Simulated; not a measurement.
MgTe (zinc blende)

```yaml
crystal:
  lattice:
    - [0.00000, 3.21927, 3.21927]
    - [3.21927, 0.00000, 3.21927]
    - [3.21927, 3.21927, 0.00000]
  atoms:
    - { symbol: Mg, position: [0.00000, 0.00000, 0.00000] }
    - { symbol: Te, position: [0.25000, 0.25000, 0.25000] }
```

This relaxed cell (volume V₀) is scaled evenly in all directions, its shape held. Symmetry pins the atoms to their sites.

Computed with PBEsol (plane waves to 420 eV, PAW, scalar-relativistic). k mesh 9×9×9 (Γ-centred), Fermi-Dirac smearing 0.05 eV. The energy includes the smearing's −TS. Stress and pressure are positive under compression. MgTe was relaxed with its symmetry unable to fall. Spin-orbit coupling is left out, though Te is heavy. This structure of MgTe comes from the Materials Project and wasn't matched to a measured cell, so whether it has been observed is unchecked; the measured ambient cells at hand have space group No. 186. ΔE is measured from the relaxed starting cell.

```tsv
V (Å³/atom)	ΔE (meV/atom)
28.025	130.0
28.915	85.6
29.805	52.1
30.694	27.9
31.584	11.8
32.474	2.8
33.363	0.0
34.253	2.5
35.143	withheld
36.033	21.1
36.922	36.0
37.812	53.9
38.702	74.6
```

Task: Fit a third-order Birch-Murnaghan form (E₀, V₀, B₀, B₀′ free) to the given rows and predict ΔE at V = 35.143.

Result: Least squares on the 12 given rows: ΔE = E₀ + (9V₀B₀/16)·y²·[2 + (B₀′ − 4)y], y = (V₀/V)^(2/3) − 1, with V₀ = 33.367 Å³/atom, B₀ = 36.16 GPa (160.2 GPa = 1 eV/Å³; the term in eV is multiplied by 1000), B₀′ = 4.14, E₀ = 0.00 meV/atom; root-mean-square residual 0.03 meV/atom. At 35.143 the fit gives 9.8 meV/atom; the calculation gives 9.8 meV/atom, the same to the digits shown. For the pressure the fit gives -1.68 GPa against the computed -1.69 GPa.

(Under strain, the slope of the energy per volume gives the stress and its curvature an elastic modulus.)
